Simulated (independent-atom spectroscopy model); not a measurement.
Model calculation of the angle-resolved photoelectron peak ratio of a uniform film on a substrate, with effective attenuation lengths from TPP-2M inelastic mean free paths (nominal band gaps) corrected for elastic scattering by the single-scattering albedo, Dirac-Hartree-Slater cross sections, magic-angle geometry in the dipole approximation. Angles are from the surface normal. Film Al (2.45 g/cm³) on Si (2.33 g/cm³), photon energy 1486.7 eV, peaks Al 2s (film) and Si 2s (substrate).

Attenuation lengths: 2.85 nm for the film peak in the film, 2.80 nm for the substrate peak in the film and 2.75 nm in the substrate.

Problem. The model is R = R∞·[1 − exp(−d/(L_f cos θ))]/exp(−d/(L_s cos θ)), with L_f and L_s the lengths of the film and substrate peaks in the film, and R∞ = 0.8977 the ratio of the two bulk signals. How thick is the film?

```tsv
emission angle (°)	film/substrate ratio
0	7.60
10	7.90
20	8.93
30	11.2
40	16.0
45	20.8
50	28.9
55	44.6
```

Solution. d = 6.3 nm. At normal emission 1 − exp(−d/L_f) = 0.890 and exp(−d/L_s) = 0.105, which gives R ≈ 7.60.
